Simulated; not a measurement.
PbI$_{2}$ (CdI2 type)

```xyz
3
Lattice="4.5593 0.0000 0.0000 -2.2796 3.9485 0.0000 0.0000 0.0000 6.9727" Properties=species:S:1:pos:R:3 pbc="T T T"
Pb     0.0000     0.0000     0.0000
I      0.0000     2.6323     1.8890
I      2.2796     1.3162     5.0836
```

Scan: atom 1 (Pb, nearest neighbour I at 3.240 Å; its periodic images, 4.6 Å or more away, move with it) is displaced along Cartesian [111], direction (0.577, 0.577, 0.577) in Cartesian axes, by s. The other atoms stay.

The numbers are results of PBE-D3(BJ) (plane waves to 420 eV, PAW, scalar-relativistic), not measurements. k mesh 7×7×4 (Γ-centred), Fermi-Dirac smearing 0.05 eV. E stands for the smeared free energy. Compression counts positive. PbI2 was relaxed with its symmetry unable to fall. Spin-orbit coupling is left out, though I and Pb are heavy. The PAW data are the program's earlier set. The zero of ΔE is the undisplaced structure.

Problem. Predict the ΔE (meV/cell) and P (GPa) at s (Å) = -0.320, -0.192, -0.128, -0.064, 0.256, 0.320.

Solution. 
```
s (Å)   ΔE (meV/cell)  P (GPa)
------  -------------  -------
-0.320          150.2     0.70
-0.192           52.3     0.25
-0.128           23.0     0.11
-0.064            5.7     0.02
0.256            94.3     0.44
0.320           150.2     0.70
```

(For displaced atoms, the force is minus the slope of the energy, and its curvature is a force constant, which sets phonon frequencies.)
